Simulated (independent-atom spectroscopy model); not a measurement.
Simulated: angle-resolved photoelectron peak ratio of a uniform film on a substrate, with effective attenuation lengths from TPP-2M inelastic mean free paths (nominal band gaps) corrected for elastic scattering by the single-scattering albedo, Dirac-Hartree-Slater cross sections, magic-angle geometry in the dipole approximation. Angles are from the surface normal. Film InP (4.33 g/cm³) on SiO₂ (2.2 g/cm³), photon energy 9251.7 eV, peaks In 2p3/2 (film) and Si 1s (substrate).

Attenuation lengths: 8.88 nm for the film peak in the film, 11.5 nm for the substrate peak in the film and 15.2 nm in the substrate.

Question: The model is R = R∞·[1 − exp(−d/(L_f cos θ))]/exp(−d/(L_s cos θ)), with L_f and L_s the lengths of the film and substrate peaks in the film, and R∞ = 2.865 the ratio of the two bulk signals. How thick is the film?

```tsv
emission angle (°)	film/substrate ratio
0	4.23
10	4.32
20	4.61
30	5.18
40	6.22
45	7.04
50	8.22
55	9.99
```

Answer: d = 9.4 nm. At normal emission 1 − exp(−d/L_f) = 0.653 and exp(−d/L_s) = 0.443, which gives R ≈ 4.23.
